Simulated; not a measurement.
Input:

Input:
```yaml
crystal:
  lattice:
    - [2.4922930973, 1.4389260906, 4.4801234064]
    - [-2.4922930973, 1.4389260906, 4.4801234064]
    - [0.0, -2.8778521812, 4.4801234064]
  atoms:
    - { symbol: Ga, position: [0.8554068565, 0.8554068565, 0.8554068565] }
    - { symbol: Ga, position: [0.1445931435, 0.1445931435, 0.1445931435] }
    - { symbol: Ga, position: [0.6445931435, 0.6445931435, 0.6445931435] }
    - { symbol: Ga, position: [0.3554068565, 0.3554068565, 0.3554068565] }
    - { symbol: O, position: [0.75, 0.4463850499, 0.0536149501] }
    - { symbol: O, position: [0.25, 0.5536149501, 0.9463850499] }
    - { symbol: O, position: [0.0536149501, 0.75, 0.4463850499] }
    - { symbol: O, position: [0.9463850499, 0.25, 0.5536149501] }
    - { symbol: O, position: [0.4463850499, 0.0536149501, 0.75] }
    - { symbol: O, position: [0.5536149501, 0.9463850499, 0.25] }
kpoints:
  mp_grid: { grid: [7, 7, 7] }
  band_path:
    path:
      - [[0.0, 0.0, 0.0], [0.5, 0.5, 0.5], [0.7645622665, 0.2354377335, 0.5]]  # Γ-T-H_2
      - [[0.5, -0.2354377335, 0.2354377335], [0.5, 0.0, 0.0], [0.0, 0.0, 0.0], [0.3677188668, -0.3677188668, 0.0]]  # H_0-L-Γ-S_0
      - [[0.6322811332, 0.0, 0.3677188668], [0.5, 0.0, 0.5], [0.0, 0.0, 0.0]]  # S_2-F-Γ
      - [VBM, CBM]
    npoints: 16
hamiltonian:
  xc: r2scan
  pseudopotentials: { paw: { folder: ./paw }, kind: paw }
scf:
  n_extra_bands: 20
  convergence: { dr2_threshold: 0.0000000001 }
  occupations: { method: fixed }
checkpoint: { write: static.run }
output:
  forces: true
  stress: true
  eigenvalues: true
  cutoff_correction: 700 eV
  dos:
    e_range: [-15.0, 12.0]
    de: 0.05
    nscf_kmesh: { grid: [10, 10, 10] }
    projected: { site_lists: { cell: [Ga, O] } }
```

Output (shortened):

```
Pseudopotential: Ga, paw, valence charge 13
Pseudopotential: O, paw, valence charge 6
Functional definition: r2SCAN
Crystal: 10 atoms, lattice volume = 96.400 Å³
Basis set: ecut = 500 eV, 2429 PW (Γ), exchange–correlation on 160×160×160 points (64 copies of the dense FFT grid, shifted against one another)
Bands: 64, of which v1, the nominal top of the filled ones, is band 44 counted from 1 (43 counted from 0)
Symmetry: 12 space group operations
Space group: R-3c (ITA 167), of the structure as read, at distance tolerance 4.6e-5 Å
k-points: 44 of 343
SCF iter   1: F=—  HF=-18579.363213 eV  |F-HF|=—  |Δ(HF+E_count)|=         —  Δρ=1.36e-1  dr2=7.86e0  dr2_τ=5.90e-1  ethr=3.10e-3  ⟨swp⟩=4.2  Hψ=8658  notcnv=0  defer=733
preconditioner: auto → Resta (q_TF=auto, 2.687 Å⁻¹)
SCF iter   2: F=—  HF=-18578.032042 eV  |F-HF|=—  |Δ(HF+E_count)|=    1.33e0  Δρ=6.35e-2  dr2=1.66e0  dr2_τ=5.41e-2  ethr=3.10e-3  ⟨swp⟩=2.0  Hψ=5289  notcnv=0  defer=703
SCF iter   3: F=—  HF=-18577.740638 eV  |F-HF|=—  |Δ(HF+E_count)|=   2.91e-1  Δρ=1.60e-2  dr2=1.46e-1  dr2_τ=5.91e-3  ethr=1.89e-3  ⟨swp⟩=3.0  Hψ=3961  notcnv=0  defer=731
SCF iter   4: F=—  HF=-18577.679286 eV  |F-HF|=—  |Δ(HF+E_count)|=   6.14e-2  Δρ=4.08e-3  dr2=1.08e-2  dr2_τ=8.88e-4  ethr=1.66e-4  ⟨swp⟩=2.0  Hψ=3945  notcnv=0  defer=790
SCF iter   5: F=—  HF=-18577.688310 eV  |F-HF|=—  |Δ(HF+E_count)|=   9.02e-3  Δρ=2.17e-3  dr2=2.58e-3  dr2_τ=3.22e-4  ethr=1.22e-5  ⟨swp⟩=2.0  Hψ=4075  notcnv=0  defer=792
SCF iter   6: F=—  HF=-18577.689470 eV  |F-HF|=—  |Δ(HF+E_count)|=   1.16e-3  Δρ=3.51e-4  dr2=8.86e-5  dr2_τ=3.37e-6  ethr=2.93e-6  ⟨swp⟩=2.0  Hψ=3954  notcnv=0  defer=792
SCF iter   7: F=—  HF=-18577.689513 eV  |F-HF|=—  |Δ(HF+E_count)|=   4.28e-5  Δρ=8.48e-5  dr2=5.42e-6  dr2_τ=3.24e-7  ethr=1.01e-7  ⟨swp⟩=2.0  Hψ=4110  notcnv=0  defer=635
SCF iter   8: F=—  HF=-18577.689512 eV  |F-HF|=—  |Δ(HF+E_count)|=   8.41e-7  Δρ=1.09e-5  dr2=1.11e-7  dr2_τ=3.34e-9  ethr=6.16e-9  ⟨swp⟩=2.0  Hψ=4624  notcnv=0  defer=633
SCF iter  10: F=-18577.689512 eV  HF=-18577.689512 eV  |F-HF|=1.09e-11  |Δ(HF+E_count)|=  6.04e-10  Δρ=3.12e-7  dr2=8.75e-11  dr2_τ=4.68e-12  ethr=1.00e-12  ⟨swp⟩=8.0  Hψ=16086  notcnv=0
SCF 1 converged in 10 iterations: F = -18577.689512 eV  dr2 = 8.75e-11
NSCF: frozen V_eff on 32 k-points
NSCF: frozen V_eff on 32 k-points
NSCF: frozen V_eff on 32 k-points
NSCF: frozen V_eff on 23 k-points
NSCF: frozen V_eff on 10 k-points
NSCF: frozen V_eff on 10 k-points
NSCF: frozen V_eff on 10 k-points
NSCF: frozen V_eff on 10 k-points
NSCF: frozen V_eff on 3 k-points
NSCF: frozen V_eff on 132 k-points
NSCF: frozen V_eff on 116 k-points
SCF converged after 10 iterations
Free energy (F): -18577.689512 eV
Harris-Foulkes:  -18577.689512 eV  (|F-HF|=1.09e-11)
Internal energy: -18577.689512 eV  (E = F + TS)
E sigma→0 (E₀):  -18577.689512 eV
Estimated correction to a cutoff of 700 eV: -0.027510 eV
Fermi energy:    8.755845 eV
--- Per-component energies (eV) ---
  E_band       = -50.666446
  E_kinetic    = 1471.526621
  E_local      = -6410.474776  (includes V_loc(G=0)·N_el)
  E_nonlocal   = -24.265993
  E_hartree    = 3869.315177
  E_xc         = -652.122518
  E_vxc        = -837.227973  (∫ρ·V_xc dr)
  E_paw        = -9060.935064  (= ΣΔE_a)
  E_vpaw       = -2038.376406  (= ΣTr[D̂ρ^β])
  E_aug_tail   = 0.001683  (compensation charges beyond the density's cutoff)
  E_vtau       = 49.520208  (kinetic-family band-sum trace: ∫τ·v_τ [+ j·A + Jᵃ·Aᵃ] dr)
  E_ewald      = -7767.930732
  E_core_change = -2.803908  (= ΣΔE_core)
  E_smearing   =  0.000000  (= −TS)
  E_closure    = 0.000000  (closes the sum)
  Σ components = -18577.689512   (vs F -18577.689512, Δ=0.00e0)
  [band-id]    e_kinetic+e_local+e_nonlocal+2·e_hartree+e_vxc+e_vpaw+e_augmentation_tail+e_vtau = -50.666283   (vs E_band -50.666446, Δ=1.63e-4)
--- Forces (eV/Å), atoms counted from 1 ---
  atom   1  Ga     0.00000000     0.00000000     0.00153327
  atom   2  Ga     0.00000000     0.00000000    -0.00153327
  atom   3  Ga     0.00000000     0.00000000    -0.00153327
  atom   4  Ga     0.00000000     0.00000000     0.00153327
  atom   5  O     -0.00009507     0.00016467     0.00000000
  atom   6  O      0.00009507    -0.00016467     0.00000000
  atom   7  O     -0.00009507    -0.00016467     0.00000000
  atom   8  O      0.00009507     0.00016467     0.00000000
  atom   9  O      0.00019015     0.00000000     0.00000000
  atom  10  O     -0.00019015     0.00000000     0.00000000
  max |Σ_I F_I| component: 4.01e-18 eV/Å
--- Stress (GPa, compression-positive) ---
       -0.001402       0.000000       0.000000
        0.000000      -0.001402       0.000000
        0.000000       0.000000       0.020502
  P = ⅓ Tr σ = 0.0059 GPa (0.059 kbar)
--- Band table (eV; the first three rows and the last of 44) ---
  k-point 0: bands = ["-11.1548", "-9.1865", "-9.1865", "-9.1764", "-9.1468", "-9.1468", "-4.2510", "-4.2510", "-4.1652", "-4.1652", "-4.0607", "-4.0345", "-3.9859", "-3.9859", "-3.9536", "-3.9536", "-3.8980", "-3.8980", "-3.8413", "-3.8222", "-3.8195", …
  k-point 1: bands = ["-11.0633", "-9.2907", "-9.1964", "-9.1950", "-9.1517", "-9.1378", "-4.2389", "-4.2365", "-4.1583", "-4.1534", "-4.0625", "-4.0381", "-3.9816", "-3.9810", "-3.9622", "-3.9591", "-3.9074", "-3.9024", "-3.8337", "-3.8243", "-3.8182", …
  k-point 2: bands = ["-10.8024", "-9.5698", "-9.2252", "-9.2197", "-9.1574", "-9.1460", "-4.2073", "-4.1991", "-4.1359", "-4.1338", "-4.0674", "-4.0439", "-3.9897", "-3.9893", "-3.9697", "-3.9646", "-3.9184", "-3.9102", "-3.8566", "-3.8291", "-3.8159", …
  k-point 43: bands = ["-10.2998", "-10.1679", "-9.2558", "-9.2017", "-9.1790", "-9.1399", "-4.1883", "-4.1755", "-4.1449", "-4.1337", "-4.1176", "-4.1085", "-4.0154", "-4.0103", "-3.9996", "-3.9970", "-3.8534", "-3.8508", "-3.8420", "-3.8234", "-3.7702", …
```

Cost: very roughly 2.7 core-minutes on shared cores.

Symmetry was held in the r²SCAN relaxation; of distortions, only those at the zone centre were tested. Scalar-relativistic: spin–orbit coupling is off unless named, which matters more the heavier the elements.

Potentials: the earlier of the program's two PAW sets. The files were generated under PBE; for other functionals the program regenerates the frozen cores, and for LDA and PBEsol the local potential too.

The program is a plane-wave DFT code.
